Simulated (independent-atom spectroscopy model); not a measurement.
Simulated ion backscattering from a thin film (Rutherford cross sections with L'Ecuyer screening, mean atomic weights, no energy loss or resonances); ideal resolution, and atoms about as light as the ion give no peak. Conditions: 2 MeV ⁴He ions, scattering angle 160°.

Q: Which composition gives this spectrum?

```
energy (keV)  relative intensity
        1146                14.7
        1720                93.6
        1788               100.0
```

In this model the signal per atom, relative to the largest, is 0.0587 for the peak at 1146, 0.624 for the peak at 1720, 1.00 for the peak at 1788.

A. LaSi₂Rh₂
B. LaSi₂Rh₃
C. La₂Si₅Rh₃
D. LaSiRh

A: C. Assignments: 1146 Si, 1720 Rh, 1788 La. Intensity over signal per atom gives Si 14.7/0.0587 ≈ 250, Rh 93.6/0.624 ≈ 150, La 100.0/1.00 ≈ 100, in the ratio 5 : 3 : 2.
